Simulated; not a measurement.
Input:

Input:
```yaml
crystal:
  lattice:
    - [4.1323374678, 0.0, 0.0]
    - [-2.0661687339, 3.5787092241, 0.0]
    - [0.0, 0.0, 8.7098885777]
  atoms:
    - { symbol: La, position: [0.3333333333, 0.6666666667, 0.2460797454] }
    - { symbol: La, position: [0.3333333333, 0.6666666667, 0.7539202546] }
    - { symbol: Si, position: [0.6666666667, 0.3333333333, 0.5] }
    - { symbol: Si, position: [0.0, 0.0, 0.0] }
    - { symbol: Si, position: [0.0, 0.0, 0.5] }
    - { symbol: Cu, position: [0.6666666667, 0.3333333333, 0.0] }
kpoints:
  mp_grid: { grid: [11, 11, 5] }
hamiltonian:
  xc: r2scan
  pseudopotentials: { paw: { folder: ./paw }, kind: paw }
scf:
  occupations: { method: gaussian, width: 0.05 }
relax:
  f_tol: 0.01
  max_steps: 60
  cell: { stress_tol: 0.008 }
output: { eigenvalues: true }
```

Output (shortened):

```
Pseudopotential: La, paw, valence charge 11
Pseudopotential: Si, paw, valence charge 4
Pseudopotential: Cu, paw, valence charge 19
Functional definition: r2SCAN
Crystal: 6 atoms, lattice volume = 128.806 Å³
Basis set: ecut = 500 eV, 3289 PW (Γ), exchange–correlation on 128×128×256 points (64 copies of the dense FFT grid, shifted against one another)
Bands: 33, of which v1, the nominal top of the filled ones, is band 27 counted from 1 (26 counted from 0)
Symmetry: 12 space group operations
Space group: P-6m2 (ITA 187), of the structure as read, at distance tolerance 5.1e-5 Å
k-points: 48 of 605 (time reversal used)
SCF 1 converged in 16 iterations: F = -21082.484698 eV  dr2 = 3.05e-9
relax step   1: F+E_penalty+E_count = -21082.48469813 eV  Δ(F+E_penalty+E_count) = +0.000e0 eV  max|allowed force component| = 3.949e-2 eV/Å  Δτ_max = 0.0000 Å  P = +0.056 GPa  Ω = 128.806 Å³  (16 SCF iters, dr2 threshold 1.00e-7 eV, accepted)
Crystal: 6 atoms, lattice volume = 128.953 Å³
SCF 2 converged in 9 iterations: F = -21082.484762 eV  dr2 = 9.53e-9
relax step   2: F+E_penalty+E_count = -21082.48476233 eV  Δ(F+E_penalty+E_count) = -6.420e-5 eV  max|allowed force component| = 3.348e-2 eV/Å  Δτ_max = 0.0103 Å  P = -0.051 GPa  Ω = 128.953 Å³  energy of the carried Pulay correction = -2.450e-5 eV  (9 SCF …
Crystal: 6 atoms, lattice volume = 128.909 Å³
SCF 3 converged in 8 iterations: F = -21082.484935 eV  dr2 = 1.90e-8
relax step   3: F+E_penalty+E_count = -21082.48493451 eV  Δ(F+E_penalty+E_count) = -1.722e-4 eV  max|allowed force component| = 1.280e-4 eV/Å  Δτ_max = 0.0046 Å  P = -0.017 GPa  Ω = 128.909 Å³  energy of the carried Pulay correction = -1.714e-5 eV  (8 SCF …
Crystal: 6 atoms, lattice volume = 128.889 Å³
SCF 4 converged in 7 iterations: F = -21082.484939 eV  dr2 = 2.39e-10
relax step   4: F+E_penalty+E_count = -21082.48493906 eV  Δ(F+E_penalty+E_count) = -4.550e-6 eV  max|allowed force component| = 1.973e-4 eV/Å  Δτ_max = 0.0000 Å  P = -0.004 GPa  Ω = 128.889 Å³  energy of the carried Pulay correction = -1.396e-5 eV  (7 SCF …
Crystal: 6 atoms, lattice volume = 128.889 Å³
SCF 5 converged in 8 iterations: F = -21082.484955 eV  dr2 = 9.18e-13
relax step   5: F+E_penalty+E_count = -21082.48495511 eV  Δ(F+E_penalty+E_count) = -1.605e-5 eV  max|allowed force component| = 1.929e-4 eV/Å  Δτ_max = 0.0000 Å  P = -0.004 GPa  Ω = 128.889 Å³  stress off target by 7.18e-3 GPa  SCF on the basis re-selected at …
SCF converged after 8 iterations
Free energy (F): -21082.484955 eV
Harris-Foulkes:  -21082.484955 eV  (|F-HF|=0.00e0)
Internal energy: -21082.481098 eV  (E = F + TS)
E sigma→0 (E₀):  -21082.483026 eV
Entropy (-TS):   -0.003858 eV (-0.643 meV/atom)
Fermi energy:    10.983869 eV
--- Per-component energies (eV) ---
  E_band       = -531.465632
  E_kinetic    = 756.612618
  E_local      = -7890.902800  (includes V_loc(G=0)·N_el)
  E_nonlocal   = 1129.749106
  E_hartree    = 3468.889296
  E_xc         = -492.416014
  E_vxc        = -560.886297  (∫ρ·V_xc dr)
  E_paw        = -14261.020079  (= ΣΔE_a)
  E_vpaw       = -931.525580  (= ΣTr[D̂ρ^β])
  E_aug_tail   = 0.000457  (compensation charges beyond the density's cutoff)
  E_vtau       = 27.708322  (kinetic-family band-sum trace: ∫τ·v_τ [+ j·A + Jᵃ·Aᵃ] dr)
  E_ewald      = -3792.999722
  E_core_change = -0.393960  (= ΣΔE_core)
  E_smearing   = -0.003858  (= −TS)
  E_closure    = 0.000000  (closes the sum)
  Σ components = -21082.484955   (vs F -21082.484955, Δ=0.00e0)
--- Forces (eV/Å), atoms counted from 1 ---
  atom   1  La     0.00000000     0.00000000     0.00019286
  atom   2  La     0.00000000     0.00000000    -0.00019286
  atom   3  Si     0.00000000     0.00000000     0.00000000
  atom   4  Si     0.00000000     0.00000000     0.00000000
  atom   5  Si     0.00000000     0.00000000     0.00000000
  atom   6  Cu     0.00000000     0.00000000     0.00000000
  max |Σ_I F_I| component: 7.63e-17 eV/Å
--- Stress (GPa, compression-positive) ---
       -0.007183       0.000000       0.000000
        0.000000      -0.007183       0.000000
        0.000000       0.000000       0.001218
  P = ⅓ Tr σ = -0.0044 GPa (-0.044 kbar)
--- Band table (eV; the first three rows and the last of 48) ---
  k-point 0: bands = ["-105.7220", "-61.5490", "-61.5490", "-61.4898", "-22.4807", "-22.4648", "-6.2783", "-5.8134", "-5.5700", "-5.5700", "-5.5397", "-5.5397", "-0.4004", "2.6011", "6.5380", "7.1037", "7.1037", "7.7856", "7.8413", "7.8413", "8.1581", …
  k-point 1: bands = ["-105.7220", "-61.5490", "-61.5490", "-61.4898", "-22.4792", "-22.4663", "-6.2393", "-5.8611", "-5.5671", "-5.5671", "-5.5426", "-5.5426", "-0.3593", "2.5230", "6.6939", "7.1071", "7.1071", "7.8278", "7.8278", "7.8376", "8.1743", …
  k-point 2: bands = ["-105.7220", "-61.5490", "-61.5490", "-61.4898", "-22.4752", "-22.4703", "-6.1375", "-5.9768", "-5.5596", "-5.5596", "-5.5502", "-5.5502", "-0.2899", "2.3983", "6.9623", "7.1125", "7.1125", "7.8082", "7.8082", "8.0657", "8.1981", …
  k-point 47: bands = ["-105.7220", "-61.5491", "-61.5490", "-61.4898", "-22.4223", "-22.4182", "-6.0242", "-5.9901", "-5.9058", "-5.8809", "-5.8734", "-5.7900", "1.8836", "2.4608", "3.6693", "5.9388", "6.5600", "7.5221", "7.6851", "7.8851", "7.9519", …
--- Relaxed structure (4 steps of the walk, 4 accepted, 1 SCFs on fresh bases) ---
  F+E_penalty+E_count = -21082.48495511 eV   max|allowed force component| = 1.929e-4 eV/Å   (the final SCF, on the basis selected at the relaxed cell)
  cell:  # Å, volume = 128.8895 Å³
    - [4.1317270691295205, 0.0, 0.0]
    - [-2.0658635345647602, 3.578180603369988, 0.0]
    - [0.0, 0.0, 8.718134397387942]
  atoms:
    - { symbol: La, position: [0.33333333333333337, 0.6666666666666667, 0.2467397100869501] }
    - { symbol: La, position: [0.33333333333333337, 0.6666666666666667, 0.75326028991305] }
    - { symbol: Si, position: [0.6666666666666665, 0.33333333333333337, 0.5000000000000001] }
    - { symbol: Si, position: [0.0, 0.0, 0.0] }
    - { symbol: Si, position: [0.0, 0.0, 0.5000000000000001] }
    - { symbol: Cu, position: [0.6666666666666665, 0.33333333333333337, 0.0] }
```

Cost: around 9 core-minutes (rough) on shared cores.

The workflow started from a Materials Project entry (that database holds measured and hypothetical structures alike); the Crystallography Open Database copy checked does not list it. With Si and Cu taken as one species the cell has the higher symmetry P6/mmm, so it may be an ordered model of a mixed-site phase. Its standing as an ambient phase is unchecked. The cell was relaxed with r²SCAN under the symmetry of its start; its stability against distortions is not shown here. The run is not spin-polarised. Scalar-relativistic: spin–orbit coupling is off unless named, which matters more the heavier the elements.

Potentials: the earlier of the program's two PAW sets. The files were generated under PBE; for other functionals the program regenerates the frozen cores, and for LDA and PBEsol the local potential too.

The program is a plane-wave DFT code.
